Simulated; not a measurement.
Clean, relaxed (100) surface of ScAl$_{3}$, space group Pm-3m (No. 221) (top face towards +c; atoms held fixed, by place in the list: 1, 2, 3, 4):

```yaml
crystal:
  lattice:
    - [4.08554, 0.00000, 0.00000]
    - [0.00000, 4.08554, 0.00000]
    - [0.00000, 0.00000, 23.12830]
  atoms:
    - { symbol: Al, position: [0.00000, 0.50000, 0.36752] }
    - { symbol: Al, position: [0.50000, 0.00000, 0.36752] }
    - { symbol: Sc, position: [0.00000, 0.00000, 0.45584] }
    - { symbol: Al, position: [0.50000, 0.50000, 0.45584] }
    - { symbol: Al, position: [0.00000, 0.50000, 0.54574] }
    - { symbol: Al, position: [0.50000, 0.00000, 0.54574] }
    - { symbol: Sc, position: [0.00000, 0.00000, 0.63501] }
    - { symbol: Al, position: [0.50000, 0.50000, 0.62937] }
```

All numbers below come from an electronic-structure code, DFT r2SCAN, scalar-relativistic, plane waves, PAW. Plane waves to 500 eV, a k mesh through Γ of 7×7×1 on the computed 8-atom cell and Gaussian smearing (0.10 eV); no spin polarisation. A dipole correction removes the field between periodic images along c.

Ag (atom) is adsorbed on the top face, one adsorbate per 16.7 Å², and relaxed from 3 starting sites (fractions of a and b). The adsorption energy is E(slab + adsorbate) − E(slab) − E(free adsorbate, spin-polarised where open-shell). Heights count from the highest slab atom after relaxation. Δφ is the top face's. Δp counts per cell along +c. Bonded neighbours lie within 1.25 times the sum of covalent radii (1.35 for H) and, on that scale, within 12 % of the closest. With the adsorbate the cell is lengthened along c to keep the vacuum.

```
                         start ends at E_ads (eV) height (Å) shortest contact  Δφ (eV)  Δp (e·Å)
      top (Sc) at (0.00, 0.00) (0.00, 0.00), 1 bonded neighbour (Sc)       -1.39        2.69      Ag–Sc 2.69 Å    +0.43    -0.036
bridge (Al-Sc) at (0.75, 0.25) (0.62, 0.38), 2 bonded neighbours (Al and Sc)       -2.25        1.98      Ag–Al 2.45 Å    -0.20    +0.020
      top (Al) at (0.50, 0.50) (0.50, 0.50), 1 bonded neighbour (Al)       -2.22        1.96      Ag–Al 2.42 Å    -0.23    +0.018
```

Among the sites tried, the lowest end comes from the bridge (Al-Sc) at (0.75, 0.25) start; other sites may lie lower.

Each end is the local minimum or symmetric point that its start leads to. The slab is only 6.1 Å thick, so the energies aren't converged with thickness.

The adsorbed runs have no spin polarisation, so weakly bound open-shell ends lie too high.

Wall times, where recorded: r2SCAN cell relaxation (4 atoms), 26 s on one thread; r2SCAN relaxation (4 runs, 8 to 9 atoms), 2.2 to 13 min each on one thread; r2SCAN single point, 11 min on 4 threads. They ran on various Arm Neoverse and Intel Xeon processors (where recorded). Launch command of the longest: `dft run input.yaml --threads 1 --pin off --max-ram 2560MiB --backend cpu --events-out ev --progress --plain --runs-dir out`. The times give a sense of scale, and aren't a controlled comparison. Some hosts were shared with other jobs. The program was a development build.
